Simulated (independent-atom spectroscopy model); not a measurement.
## X-ray reflectivity of WO₃ / Si

Calculated: specular X-ray reflectivity by Parratt recursion with Névot-Croce roughness and Henke factors; no beam divergence or background; θ is the grazing angle of incidence, not 2θ. Photon energy 8047.8 eV; layers from the top.

```
layer  density (g/cm³)  thickness (nm)  roughness of its top (nm)
  WO₃             6.54            9.83                       0.28
   Si             2.33       substrate                        0.8
```

```tsv
θ (°)	log₁₀ R
0.1	-0.02
0.15	-0.03
0.2	-0.05
0.25	-0.13
0.3	-0.26
0.35	-0.46
0.4	-0.76
0.45	-1.19
0.5	-1.79
0.55	-2.44
0.6	-2.41
0.65	-2.21
0.7	-2.18
0.75	-2.26
0.8	-2.45
0.85	-2.73
0.9	-3.09
0.95	-3.38
1	-3.37
1.05	-3.25
1.1	-3.19
1.15	-3.21
1.2	-3.31
1.25	-3.48
1.3	-3.69
1.35	-3.88
1.4	-3.98
1.45	-3.97
1.5	-3.94
1.55	-3.93
1.6	-3.98
1.65	-4.07
1.7	-4.19
1.75	-4.31
1.8	-4.41
1.85	-4.47
1.9	-4.49
1.95	-4.51
2	-4.54
2.05	-4.59
2.1	-4.66
2.15	-4.74
2.2	-4.82
2.25	-4.89
2.3	-4.94
2.35	-4.98
2.4	-5.02
2.45	-5.06
2.5	-5.11
2.55	-5.17
2.6	-5.23
2.65	-5.29
2.7	-5.34
2.75	-5.39
2.8	-5.44
2.85	-5.48
2.9	-5.53
2.95	-5.58
3	-5.63
3.05	-5.68
```

The reflectivity stays below one half from 0.35° on. Away from its ends the grid shows 3 minima deeper than 0.02 in log₁₀ R, and log₁₀ R is -5.7 at 3.05°.
